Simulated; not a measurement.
HfB$_{2}$ (P6/mmm), relaxed and computed with several functionals (plane waves, PAW). Much of their spread follows the volume that each gives.

| functional | V (Å³/atom) | B₀ by P(V) fit (GPa) |
|---|---|---|
| PBE | 9.96 | 248 |
| r²SCAN | 9.88 | ? |
| PBEsol | 9.73 | 260 |
| LDA | 9.51 | 273 |

Question: Fit a straight line to ln B₀ against ln V and predict the withheld value.

Answer: Least squares on the 3 shown rows: ln B₀ = -2.08 × ln V + (10.294), with a scatter of 0 %. For r²SCAN this gives 252. The run itself gave 255, above the line by more than the scatter of the fit: r²SCAN is slightly stiffer here than its volume alone suggests.

All cells were relaxed under the symmetry of their starts (and spin orders); stability against distortions was not tested throughout. Rows with no word on spin ran without spin polarisation. Scalar-relativistic: spin–orbit coupling is off unless named, which matters more the heavier the elements.

Potentials: the later of the program's two PAW sets.

The program is a plane-wave DFT code.
